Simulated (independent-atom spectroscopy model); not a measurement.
Peak areas are calculated for a homogeneous solid (computed cross sections, dipole angular factors, TPP-2M paths, tabulated binding energies of the elements, no chemical shifts). The TPP-2M gap parameter is set to 0, which shortens the paths if the solid is an insulator. At this photon energy non-dipole terms are ignored and TPP-2M is extrapolated. Listed are full shells bound by more than 14 eV, with kinetic energy above 150 eV and area above 1 % of the strongest (a doublet is listed only if both partners pass the cuts on binding and kinetic energy, and then whole if its stronger partner passes 1 %); Auger lines and the 2s levels of N, O and F are left out, and shallow levels are bands in real solids. Conditions: photon energy 2984.3 eV, 90° between source and analyser; density 9.773 g/cm³.

Task: Every element of the compound shows at least one peak. Which elements are present, and in what ratio?

| binding energy (eV) | relative intensity |
| --- | --- |
| 24.7 | 3.1 |
| 31.4 | 1.7 |
| 50.6 | 1.8 |
| 58.9 | 12.0 |
| 59.9 | 6.3 |
| 101.0 | 14.0 |
| 167.6 | 42.3 |
| 320.2 | 22.9 |
| 366.2 | 11.4 |
| 449.8 | 9.7 |
| 778.1 | 83.8 |
| 793.2 | 43.8 |
| 925.1 | 71.8 |
| 1409.0 | 100.0 |
| 1453.0 | 69.9 |
| 1812.0 | 51.3 |
| 2006.0 | 20.9 |
| 2206.0 | 13.2 |

In this model the signal per atom, relative to the largest, is 1.00 for the peak at 1409.0, 0.239 for the peak at 778.1.

Result: Er₂Co₇. Assignments: 24.7 Er 5p3/2, 31.4 Er 5p1/2, 50.6 Er 5s, 58.9 Co 3p3/2, 59.9 Co 3p1/2, 101.0 Co 3s, 167.6 Er 4d, 320.2 Er 4p3/2, 366.2 Er 4p1/2, 449.8 Er 4s, 778.1 Co 2p3/2, 793.2 Co 2p1/2, 925.1 Co 2s, 1409.0 Er 3d5/2, 1453.0 Er 3d3/2, 1812.0 Er 3p3/2, 2006.0 Er 3p1/2, 2206.0 Er 3s. Intensity over signal per atom gives Er 100.0/1.00 ≈ 100, Co 83.8/0.239 ≈ 350, in the ratio 2 : 7.
